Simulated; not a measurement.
## CoNiGe2 and its competing phases

Level of theory: DFT PBE, scalar-relativistic, plane waves, PAW. All cells share a 420 eV cutoff and Γ-centred k meshes spaced at most about 0.3 Å⁻¹ (about 0.25 or finer for metals, 2π included). No spin polarisation.

Energies over the elements count from the elements' standard structures at the same level, with no fitted energy shifts.

Temperature and zero-point effects are left out.

The competitors are the elements and 18 reference phases of this chemical system (from databases or known types, among them Co2Ge, Co3Ge2, Co4Ge, CoGe, CoGe2, CoGe3, CoNiGe, Ni19Ge12), relaxed at the same level; other known phases may be missing.

The candidate was reached from: Ni/Co ordered on a cell of CoGe.

```cif
data_structure
_symmetry_space_group_name_H-M 'P2_1'
_symmetry_Int_Tables_number 4
_cell_length_a 4.6729
_cell_length_b 4.6895
_cell_length_c 4.6754
_cell_angle_alpha 90.000
_cell_angle_beta 90.119
_cell_angle_gamma 90.000
_cell_volume 102.46
loop_
_atom_site_label
_atom_site_type_symbol
_atom_site_symmetry_multiplicity
_atom_site_Wyckoff_symbol
_atom_site_fract_x
_atom_site_fract_y
_atom_site_fract_z
_atom_site_occupancy
Co1 Co 2 a 0.38255 0.36182 0.63988 1
Ni1 Ni 2 a 0.89138 0.63675 0.86372 1
Ge1 Ge 2 a 0.09403 0.66067 0.34340 1
Ge2 Ge 2 a 0.58676 0.34076 0.16190 1
```

The lowest competing mixture at this composition:

```
phase    space group             source  share of atoms  ΔE_f (eV/atom)
 CoGe  C2/m (No. 12)  Materials Project          0.5000          -0.205
 NiGe  Pnma (No. 62)  Materials Project          0.5000          -0.306
```

Task: What are the hull's energy here, the candidate's formation energy and its margin?

Result: The hull lies at -0.256 eV/atom, the weighted sum of the last column. The candidate has -0.178 eV/atom, which is 78 meV/atom above it. The candidate matches no cell in the subsets of the Crystallography Open Database and the Materials Project at hand. It is metastable at best. Checks: no imaginary mode at Γ (other wave vectors untested).
